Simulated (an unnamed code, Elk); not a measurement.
Core holes on Pb in PbF$_{2}$

```xyz
3
Lattice="0.0000 2.9637 2.9637 2.9637 0.0000 2.9637 2.9637 2.9637 0.0000" Properties=species:S:1:pos:R:3 pbc="T T T"
Pb    0.0000    0.0000    0.0000
F     1.4818    1.4818    1.4818
F     4.4455    4.4455    4.4455
```

The cell is entry 9009027 of the Crystallography Open Database, unrelaxed; the entry departs somewhat from later or room-temperature determinations.

Computed with Elk 11.2.3 (with local patches); functional PBEsol, scalar-relativistic. Settings: a Γ-centred 6×6×6 k mesh, Fermi–Dirac smearing of 0.027 eV, R·Kmax = 7, lmax = 8, sphere radii Pb 2.68, F 1.91 bohr, no spin polarisation. Methods: all-electron APW+lo with Dirac cores.

Spin–orbit coupling is left out of the bands (the Dirac cores keep it), which matters for the heavy atoms. Elk's basis wasn't converged run by run; on seven test crystals its gaps without spin–orbit coupling lay within 0.04 eV of a second all-electron code.

Part or all of an electron is taken from a core state of atom 1 (Pb) and put into the lowest empty bands, so the cell stays neutral. The hole repeats at 4.2 Å and is shared by both spins, which makes its energy higher than that of a spin-polarised hole, most of all for deep s shells.

```
         hole  ground-state level below the valence top (eV)  ΔE per electron (eV)  level below the new Fermi level (eV)  valence charge drawn into the sphere (e)
0.50 in 2p3/2                                       12897.76              12963.69                              13025.66                                     0.345
0.75 in 2p3/2                                       12897.76              12994.53                              13087.33                                         ?
1.00 in 2p3/2                                       12897.76              13025.38                              13149.21                                     0.711
1.00 in 2p1/2                                       15086.56              15241.45                              15392.70                                     0.712
```

Q: What belongs in the row "0.75 in 2p3/2", column "valence charge drawn into the sphere (e)"?

A: 0.526.

Q: What spin–orbit splitting do the two whole holes give?

A: 2216.07 eV, against 2188.80 eV between the ground-state levels.

Q: What does the unnamed code give on PAW files with a hole dataset, in the same cell and mesh (cutoff 420 eV, files made under PBE, valence with spin)?

A: 2p 13757.16 eV. For p, d and f shells these are weighted means of the spin–orbit lines, which lie above the line of higher j. The two programs treat the hole's spin and the core's relativity in different ways, so their absolute values needn't agree.

Q: Replace the atom by Bi (the equivalent core). How alike is the screening?

A: The sphere gains 0.729 e over the ground state, against 0.711 e of valence charge with the whole hole.

The d density of states in the atom's sphere (states/eV, from each run's Fermi level), which dipole absorption from the hole's shell reaches:

| E (eV) | ground state | whole hole | Z+1 |
| --- | --- | --- | --- |
| -1.0 | 0.004 | 0.000 | 0.000 |
| -0.5 | 0.003 | 0.002 | 0.002 |
| 0.0 | 0.000 | 0.007 | 0.007 |
| 0.5 | 0.000 | 0.003 | 0.003 |
| 1.0 | 0.000 | 0.003 | 0.003 |
| 1.5 | 0.000 | 0.005 | 0.005 |
| 2.0 | 0.000 | 0.002 | 0.002 |
| 2.5 | 0.000 | 0.000 | 0.000 |
| 3.0 | 0.000 | 0.000 | 0.000 |
| 3.5 | 0.000 | 0.000 | 0.000 |
| 4.0 | 0.001 | 0.001 | 0.000 |
| 4.5 | 0.007 | 0.013 | 0.010 |
| 5.0 | 0.004 | 0.044 | 0.041 |
| 5.5 | 0.001 | 0.054 | 0.053 |
| 6.0 | 0.005 | 0.048 | 0.048 |
| 6.5 | 0.005 | 0.043 | 0.043 |
| 7.0 | 0.003 | 0.026 | 0.027 |
| 7.5 | 0.001 | 0.005 | 0.005 |
| 8.0 | 0.000 | 0.000 | 0.000 |
| 8.5 | 0.003 | 0.008 | 0.004 |
| 9.0 | 0.019 | 0.147 | 0.118 |
| 9.5 | 0.044 | 0.357 | 0.341 |

Wall-clock with 3 atoms in the input: unnamed code, 4.2 s, on one thread of Arm Neoverse V2. The hosts were shared with other jobs. The unnamed code was a development build.
